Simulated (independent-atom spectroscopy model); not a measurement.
## Eu₅Nb₄O₁₅: ion backscattering

Material: Eu₅Nb₄O₁₅, density 7.115 g/cm³ (from a DFT-relaxed cell). Simulated ion backscattering from a thin film (Rutherford cross sections with L'Ecuyer screening, mean atomic weights, no energy loss or resonances); ideal resolution, and atoms about as light as the ion give no peak.

Conditions: 2.3 MeV ⁴He ions, scattering angle 120°.

```
energy (keV)  assignment  relative intensity  kinematic factor  cross section (b/sr)
        1066           O                 4.5            0.4635                 0.104
        2021          Nb                34.0            0.8787                  2.90
        2125          Eu               100.0            0.9240                  6.83
```

Question: How do the shares of the listed intensity compare with the atomic fractions?

Answer: Eu: 72.2 % of the intensity, 20.8 % of the atoms; Nb: 24.5 % of the intensity, 16.7 % of the atoms; O: 3.3 % of the intensity, 62.5 % of the atoms. The Rutherford cross section grows roughly as Z².
